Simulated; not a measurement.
Given:

CaZnC₂O₆:
```
CaZnC2O6
1.0
    2.40595     1.38908     5.33865
   -2.40595     1.38908     5.33865
    0.00000    -2.77815     5.33865
Ca Zn C O
1 1 2 6
Direct
  0.00000   0.00000   0.00000
  0.50000   0.50000   0.50000
  0.75767   0.75767   0.75767
  0.24233   0.24233   0.24233
  0.72847   0.03626   0.50407
  0.27153   0.96374   0.49593
  0.03626   0.50407   0.72847
  0.96374   0.49593   0.27153
  0.50407   0.72847   0.03626
  0.49593   0.27153   0.96374
```

This is the r²SCAN-relaxed structure.

All from plane-wave PAW r²SCAN, unless another level is named. Predict the Bader charges.

Ca +1.67, Zn +1.46, C +2.37, O -1.31 e.

Space group R-3. The workflow started from a Materials Project entry (that database holds measured and hypothetical structures alike); the Crystallography Open Database copy checked does not list it. Whether it is the stable phase at ambient conditions was not checked. The cell was relaxed with r²SCAN under the symmetry of its start; whether a distortion lowers the energy is not shown.

Potentials: the later of the program's two PAW sets.
